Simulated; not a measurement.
Monolayer In (flat triangular-type, P6/mmm in the vacuum cell, 1 atoms) under equal strain ε along x and y, atoms relaxed, r²SCAN+D4 in a plane-wave PAW code. Strained cells keep size and symmetry, so buckling is not allowed; words on stability below refer to the unstrained layer.

```tsv
ε (%)	tension xx (N/m)
-4	-1.93
-2	-0.84
0	0.00
2	0.81
4	?
```

Problem. Fit the shown tensions and predict the withheld one.

Solution. A parabola gives σ = 0.03 + 41.8ε + (-175)ε² N/m, whose slope estimates C11 + C12. At ε = 0.04 that is 1.42 N/m. The run itself gave 1.42 N/m.

The layer was typed in or built on a layer type; whether it exists free-standing was not checked. It is flat by the symmetry kept. Symmetry was held in the r²SCAN+D4 relaxation; whether a distortion lowers the energy is not shown. The pairwise dispersion correction was not fitted to metals.

Potentials: the later of the program's two PAW sets.
